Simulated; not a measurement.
## NMR crystallography of AlN with Zr replacing Al: given against relaxed positions

Start: a supercell of AlN (wurtzite type, P6_3mc) built from a structure deposited in the COD (the entry's cell lengths or inner coordinates differ somewhat from later room-temperature determinations), with all atoms left at the host's positions.

```
Zr Al N
1.0
     9.33900    0.00000    0.00000
    -3.11300    5.39187    0.00000
     0.00000    0.00000    9.96200
Zr Al N
1 23 24
Direct
  0.11111 0.33333 0.00000
  0.11111 0.33333 0.50000
  0.11111 0.83333 0.00000
  0.11111 0.83333 0.50000
  0.44444 0.33333 0.00000
  0.44444 0.33333 0.50000
  0.44444 0.83333 0.00000
  0.44444 0.83333 0.50000
  0.77778 0.33333 0.00000
  0.77778 0.33333 0.50000
  0.77778 0.83333 0.00000
  0.77778 0.83333 0.50000
  0.22222 0.16667 0.25000
  0.22222 0.16667 0.75000
  0.22222 0.66667 0.25000
  0.22222 0.66667 0.75000
  0.55556 0.16667 0.25000
  0.55556 0.16667 0.75000
  0.55556 0.66667 0.25000
  0.55556 0.66667 0.75000
  0.88889 0.16667 0.25000
  0.88889 0.16667 0.75000
  0.88889 0.66667 0.25000
  0.88889 0.66667 0.75000
  0.11111 0.33333 0.19000
  0.11111 0.33333 0.69000
  0.11111 0.83333 0.19000
  0.11111 0.83333 0.69000
  0.44444 0.33333 0.19000
  0.44444 0.33333 0.69000
  0.44444 0.83333 0.19000
  0.44444 0.83333 0.69000
  0.77778 0.33333 0.19000
  0.77778 0.33333 0.69000
  0.77778 0.83333 0.19000
  0.77778 0.83333 0.69000
  0.22222 0.16667 0.44000
  0.22222 0.16667 0.94000
  0.22222 0.66667 0.44000
  0.22222 0.66667 0.94000
  0.55556 0.16667 0.44000
  0.55556 0.16667 0.94000
  0.55556 0.66667 0.44000
  0.55556 0.66667 0.94000
  0.88889 0.16667 0.44000
  0.88889 0.16667 0.94000
  0.88889 0.66667 0.44000
  0.88889 0.66667 0.94000
```

Atoms are numbered from 1 in the order listed; like atoms form one site, named after its first atom.

Level of theory: DFT, PBE, plane waves and PAW, scalar-relativistic, 420 eV cutoff, Γ-centred 3×4×2 k-points, Fermi–Dirac smearing 0.01 eV, cell charge +1.

The largest force at the start is 4.5 eV/Å. Relaxing the ions at fixed cell moves them by 0.169 Å at most (atom 46, N) and 0.056 Å rms.

```csv
site,atom,moved (Å),first shell before,first shell after,V_zz before (10²¹ V/m²),η before
Zr,1,0.065,4 N at 1.89 Å,4 N at 2.02–2.06 Å,1.17,0.15
Al2,2,0.019,4 N at 1.89 Å,4 N at 1.89–1.95 Å,0.64,0.02
Al3,3,0.011,4 N at 1.89 Å,4 N at 1.87–1.89 Å,0.54,0.84
Al7,7,0.062,4 N at 1.89 Å,4 N at 1.87–1.90 Å,0.69,0.51
Al9,9,0.042,4 N at 1.89 Å,4 N at 1.85–1.89 Å,0.60,0.65
Al13,13,0.061,4 N at 1.89 Å,4 N at 1.88–1.91 Å,0.65,0.29
Al22,22,0.089,4 N at 1.89 Å,4 N at 1.87–1.91 Å,1.10,0.08
N25,25,0.108,"1 Zr at 1.89 Å, 3 Al at 1.89 Å","3 Al at 1.91 Å, 1 Zr at 2.06 Å",-2.71,0.05
N26,26,0.074,4 Al at 1.89 Å,4 Al at 1.90–1.95 Å,0.62,0.12
N28,28,0.019,4 Al at 1.89 Å,4 Al at 1.87–1.89 Å,-0.25,0.42
N37,37,0.044,4 Al at 1.89 Å,4 Al at 1.88–1.89 Å,0.24,0.49
N38,38,0.140,"3 Al at 1.89 Å, 1 Zr at 1.89 Å","3 Al at 1.87–1.91 Å, 1 Zr at 2.02 Å",-2.32,0.10
N42,42,0.023,4 Al at 1.89 Å,4 Al at 1.85–1.90 Å,0.37,0.98
N44,44,0.036,4 Al at 1.89 Å,4 Al at 1.87–1.91 Å,0.57,0.53
N46,46,0.169,"3 Al at 1.89 Å, 1 Zr at 1.89 Å","3 Al at 1.88–1.91 Å, 1 Zr at 2.03 Å",-2.38,0.12
N48,48,0.018,4 Al at 1.89 Å,4 Al at 1.88–1.92 Å,-0.55,0.70
```

(1) What are V_zz and η after the relaxation?

Answers

(1) 

```csv
site,atom,V_zz after,η after,change of V_zz
Zr,1,2.69,0.72,+1.52
Al2,2,1.38,0.05,+0.74
Al3,3,-0.83,0.54,–
Al7,7,-1.02,0.62,–
Al9,9,-1.08,0.38,–
Al13,13,0.81,0.51,+0.16
Al22,22,1.75,0.65,+0.65
N25,25,-1.83,0.04,+0.88
N26,26,0.81,0.19,+0.19
N28,28,-0.31,0.64,–
N37,37,0.40,0.80,–
N38,38,-2.00,0.09,+0.32
N42,42,-0.66,0.28,-1.03
N44,44,-0.30,0.76,-0.87
N46,46,-1.96,0.09,+0.42
N48,48,-0.33,0.91,+0.22
```

The largest change of V_zz along a kept axis is on Zr, from 1.17 to 2.69. In per cent, |V_zz| changes by +130 on Zr, +25 to +118 on Al, -40 to +30 on N (all sites that start above 0.5, bar those whose gradient vanishes or changes sign or whose main axis turns by over 40°). Where |V_zz| stays above 0.1 and the axes keep their order, η moves most on N42, from 0.98 to 0.28. On N38, Zr, N26, N44, N36 (not all in the table) V_xx and V_yy change places (or their axes turn by over 50°), so the two values of η hide a larger change. V_zz changes sign on N44 (axis turned by 34°), N42 (axis turned by 10°), N30 (axis turned by 21°), N32 (axis turned by 20°), N36 (axis turned by 12°), N47 (axis turned by 28°), N41 (axis turned by 23°) (not all in the table). On Al7, Al9, Al3, N28, N37, Al5, Al11, N27 and 9 more sites (not all in the table) the largest principal value lies along another axis in the second run, so the two V_zz can't be compared directly. The table leaves out 32 of the 48 sites, with |V_zz| up to 2.32; their tensors move by 0.78 at most along any direction. The statements above cover all sites. The host's own positions weren't relaxed first, so part of the change far from the defect can be the host's relaxation.

The defect repeats with the cell of 48 atoms, so it feels its images: sites between two images don't show the values beside a lone defect, and zeros or small values of η there can come from the images' arrangement. Al and N carry a gradient in the pure host already, so the values there aren't the defect's effect alone. A uniform background compensates the cell's charge. Without spin–orbit coupling (the program notes it for Zr) the gradients can shift by some per cent, and by up to a factor of two, as the program warns.
Before: The cell keeps the host's lattice, where the PBE pressure is 11 GPa (in a charged cell this depends on the convention for the mean potential). The neighbours have not yet relaxed around the defect (largest force 4.5 eV/Å), so the values at and beside it are those of a strained start, not of the defect in a real crystal.
After: The cell keeps the host's lattice, where the PBE pressure is 9 GPa (in a charged cell this depends on the convention for the mean potential).

Cost: of two timed runs behind this (inputs of 48 atoms), the shorter needed 51 s of wall time and the longer 3.2 min, on one thread of AMD EPYC 9R45 (Zen 5). Launch command: `dft run input.yaml --threads 1 --pin off --max-ram 3072MiB --backend cpu --events-out ev --progress --plain --runs-dir out`. The machines were shared, and the program was a development build.
